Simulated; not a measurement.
The relaxed structure here is a generated cell of PtI3: the first start was made by placing the elements on the sites of a structure type, and the end was not matched to a known phase here, so it may be hypothetical.

A relaxed structure of PtI3. The numbers are results of r2SCAN (plane waves to 500 eV, PAW, scalar-relativistic), not measurements.

```
CELL_PARAMETERS angstrom
      3.45853     1.99678     6.32724
     -3.45853     1.99678     6.32724
      0.00000    -3.99357     6.32724
ATOMIC_POSITIONS crystal
  Pt 0.50000 0.50000 0.50000
  Pt 0.00000 0.00000 0.00000
  I  0.59800 0.90200 0.25000
  I  0.25000 0.59800 0.90200
  I  0.90200 0.25000 0.59800
  I  0.40200 0.09800 0.75000
  I  0.75000 0.40200 0.09800
  I  0.09800 0.75000 0.40200
```

Problem. Determine the symmetry and give the standard cell with its independent sites.

Solution. Space group R-3c, hexagonal axes (No. 167); a = 6.917 Å, b = 6.917 Å, c = 18.982 Å, α = 90.00°, β = 90.00°, γ = 120.00°

```json
[
 {"atom": "Pt", "site": "6b", "symmetry": "-3.", "x": "0.0000", "y": "0.0000", "z": "0.0000"},
 {"atom": "I", "site": "18e", "symmetry": ".2", "x": "0.3480", "y": "0.3480", "z": "0.2500"}
]
```

Problem. Give the shortest distances between elements (the closest pairs, up to four, under 3.6 Å).

Solution. I–Pt 2.76 Å.

```yaml
volume_per_atom: 32.77 Å³
band_gap: no gap (metallic)
Density of states at the Fermi level: about 0.67 states/eV/atom (0.05 eV Fermi–Dirac broadening, 8×8×8 k-mesh)
```

The calculation was run without spin polarisation, so a magnetic state was not tried; one could change the metallic result.

The run could not lose the symmetry of its start: the end is stationary, and may be a saddle point rather than a minimum.
